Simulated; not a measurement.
With the unnamed program at the PBE level (PAW), Sc4N3O in the cubic phase (Pm-3m; Sc on 3c, Sc on 1a, O on 1b, N on 3d) relaxes to a = 4.494 Å. Sc on 3c has 6 nearest neighbours from 2.25 Å (octahedral); Sc on 1a has 6 nearest neighbours from 2.25 Å (octahedral); O has 6 nearest neighbours from 2.25 Å (octahedral); N has 6 nearest neighbours from 2.25 Å (octahedral). Against the elements it lies at -2.22 eV/atom, with no fitted shifts.

Electronic character: metallic (no gap).

The bulk modulus is 196 GPa.

The start of the workflow was typed in or built on a structure type; neither database checked (COD, Materials Project) lists it. Whether it is the stable phase at ambient conditions was not checked. Symmetry was held in the PBE relaxation; its stability against distortions is not shown here. No spin polarisation was allowed. With an odd number of electrons in the cell and no spin polarisation, the count alone makes it a metal. The references are the lowest solids computed at this level, not always the standard phases (solids in place of the gases).

Potentials: the earlier of the program's two PAW sets.
